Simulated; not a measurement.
Tunnel barriers from complex bands

The current through a thin insulator falls as exp(−2kd), with k the slowest decay constant of states in the gap.

The yardstick is MgO. The Fermi level is put at mid-gap. Of the planes computed for each crystal, the one with the slowest decay is listed. Wanted: the thickness for 8 decades of attenuation, and how many decades a 2.0 nm film gains over the reference.

**Data**

Methods, by column: plane, in the cell as filed, gap, decay constant k, slowest state: r²SCAN, complex band structure, on cells taken as filed or relaxed beforehand.

Definitions used: decades per nm = 2k × 10 Å/ln 10 = 8.686 k; thickness = 8/(decades per nm); extra decades of a 2.0 nm film = 2.0 × (row − reference).

| crystal | plane, in the cell as filed | gap on the mesh (eV) | k at mid-gap (1/Å) | planes computed | slowest state | decades per nm | thickness (nm) | decades beyond the reference |
|---|---|---|---|---|---|---|---|---|
| ZnS (P3m1, hP28) | (001) | 2.74 | 0.174 | 1 | at Γ | 1.511 | 5.29 | −3.3 |
| IrF3 (R-3c, hR8) | (001) | 1.65 | 0.466 | 1 | off Γ | 4.048 | 1.98 | 1.8 |
| BAs (zinc blende) | (111) | 1.41 | 0.121 | 2 | at Γ | 1.051 | 7.61 | −4.2 |
| Cs2LiIrC6N6 (Fm-3m, cF64) | (111) | 5.84 | 0.533 | 1 | at Γ | 4.630 | 1.73 | 3.0 |
| MgO (rock salt), reference | (111) | 5.76 | 0.362 | 3 | at Γ | 3.144 | 2.54 | 0.0 |

Whether these are the forms stable at ambient conditions was not checked: ZnS (P3m1, hP28); IrF3 (R-3c, hR8); Cs2LiIrC6N6 (Fm-3m, cF64). Cells under pressure at the level used (negative: too large): BAs −3 GPa, Cs2LiIrC6N6 (Fm-3m, cF64) −3 GPa. Spin–orbit coupling is left out unless named; in separate runs it moves the gap by BAs −0.07 eV (r²SCAN), Cs2LiIrC6N6 (Fm-3m, cF64) −0.21 eV (r²SCAN); no shift is given for IrF3 (R-3c, hR8).

**Worked example**

Worked for IrF3 (R-3c, hR8):

decades per nm: 8.686 × 0.466 = 4.048; thickness: 8/4.048 = 1.98 nm; decades beyond the reference: 2.0 × (4.048 − 3.144) = 1.8.

For MgO, step by step:

1. decades per nm: 8.686 × 0.362 = 3.144
2. thickness: 8/3.144 = 2.54 nm

**Result**

In order of decades per nm, highest first: Cs2LiIrC6N6 (Fm-3m, cF64) (4.630 ± 0.28), IrF3 (R-3c, hR8) (4.048 ± 0.24), MgO (3.144 ± 0.19), ZnS (P3m1, hP28) (1.511 ± 0.091), BAs (1.051 ± 0.063). The ± follows from allowances picked for this note (decay constant k 6 %), carried to first order and added in quadrature; ≈ joins neighbours closer than their two ± added in quadrature. On this figure 2 of 4 candidates do clearly better than the reference.

**Caveats**

The gaps are the functional's own, as a rule smaller than measured ones, and k shrinks with them; planes not computed could decay more slowly; interface matching and symmetry filtering by the electrodes are not included. Where several phases of a formula are at hand, those over 0.1 eV/atom above the lowest were not drawn (by r²SCAN where it compared them, else by the largest value; a layered or molecular lowest phase counts only with a dispersion term); other phases could lie lower still. Crystals of Pb, Bi, Tl or Hg, those whose gap spin–orbit coupling moves by over 0.3 eV, and those of Te, I or Sb with no such test at hand were not drawn. Rows were sampled with a lean to familiar crystals, related or not, whatever their agreement with measurement; tables with many equal figures were not kept. Limits of the draw: gap over 1 eV, no layered crystals, primitive or conventional cells alone; no unfamiliar magnets, and cubic perovskites only if shown or known to be stable. As a rule kept out of such tables: 4f compounds, open-shell compounds run without a Hubbard term, cells found unstable in the tests at hand, cells close to a higher symmetry, and runs set to a pressure or over 12 % in volume from the crystal's fullest run.
